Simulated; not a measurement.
hypothetical WSi₂ (space group Fddd)

```yaml
crystal:
  lattice:
    - [0.00000, 3.93679, 4.45742]
    - [2.27841, 0.00000, 4.45742]
    - [2.27841, 3.93679, 0.00000]
  atoms:
    - { symbol: Si, position: [0.66397, 0.33603, 0.66397] }
    - { symbol: Si, position: [0.33603, 0.66397, 0.33603] }
    - { symbol: Si, position: [0.58603, 0.91397, 0.58603] }
    - { symbol: Si, position: [0.91397, 0.58603, 0.91397] }
    - { symbol: W, position: [0.00000, 0.00000, 0.00000] }
    - { symbol: W, position: [0.25000, 0.25000, 0.25000] }
```

Equation-of-state scan: isotropic scaling of the cell above, V₀ being its volume. The atoms relax within the cell's symmetry.

These are PBEsol (plane waves to 420 eV, PAW, scalar-relativistic) values and carry that method's errors. k mesh 13×13×13 (Γ-centred), Fermi-Dirac smearing 0.05 eV. Compression counts positive. Spin-orbit coupling is left out, though W is heavy. WSi2 is run without spin polarisation. WSi2 was placed on the given prototype; in this space group it isn't among the measured cells at hand, so it is a hypothetical phase, unless it forms under other conditions; the measured ambient cells at hand have space group No. 139. WSi2 was relaxed with its symmetry unable to fall.

At one point of the scan the stress tensor (GPa) is:

```
   26.0      0.0      0.0
    0.0     23.3      0.0
    0.0      0.0     23.9
```

Problem. Which point is it?
(A) V/V₀ = 0.950
(B) V/V₀ = 0.967
(C) V/V₀ = 0.983
(D) V/V₀ = 0.917

Solution. D, V/V₀ = 0.917

(Under strain, the slope of the energy per volume gives the stress and its curvature an elastic modulus.)
